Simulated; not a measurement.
Input:

CoSi2:
```
CoSi2
1.0
    0.00000     2.65631     2.65631
    2.65631     0.00000     2.65631
    2.65631     2.65631     0.00000
Co Si
1 2
Direct
  0.00000   0.00000   0.00000
  0.75000   0.75000   0.75000
  0.25000   0.25000   0.25000
```

This is the PBEsol-relaxed structure.

All from plane-wave PAW PBEsol, unless another level is named. Predict the electronic character.

metallic (no gap).

Give the formation energy from the elements (no fitted shifts).

-0.58 eV/atom.

Give the density of states at the Fermi level.

0.34 states/eV per atom (mean over ±0.08 eV).

Space group Fm-3m (fluorite or antifluorite type). The cell was relaxed with PBEsol under the symmetry of its start; of distortions, only those at the zone centre were tested. The run is not spin-polarised. The references are the lowest solids computed at this level, not always the standard phases.

Potentials: the earlier of the program's two PAW sets. The files were generated under PBE; for other functionals the program regenerates the frozen cores, and for LDA and PBEsol the local potential too.
